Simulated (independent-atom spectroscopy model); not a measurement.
**Angle-resolved photoemission from 4.1 nm Ga₂O₃ on Si**

Calculated: angle-resolved photoelectron peak ratio of a uniform film on a substrate, with effective attenuation lengths from TPP-2M inelastic mean free paths (nominal band gaps) corrected for elastic scattering by the single-scattering albedo, Dirac-Hartree-Slater cross sections, magic-angle geometry in the dipole approximation. Angles are from the surface normal. Film Ga₂O₃ (5.5 g/cm³) on Si (2.33 g/cm³), photon energy 1486.7 eV, peaks Ga 2p3/2 (film) and Si 2s (substrate).

Attenuation lengths: 0.735 nm for the film peak in the film, 2.08 nm for the substrate peak in the film and 2.75 nm in the substrate.

The ratio is R = R∞·[1 − exp(−d/(L_f cos θ))]/exp(−d/(L_s cos θ)), with L_f and L_s the first two lengths and R∞ = 4.214 the ratio of the bulk signals, which holds the third.

| emission angle (°) | film/substrate ratio |
| --- | --- |
| 0 | 30.1 |
| 10 | 31.0 |
| 20 | 34.2 |
| 30 | 40.9 |
| 40 | 55.0 |
| 45 | 68.2 |
| 50 | 90.1 |
| 55 | 130 |
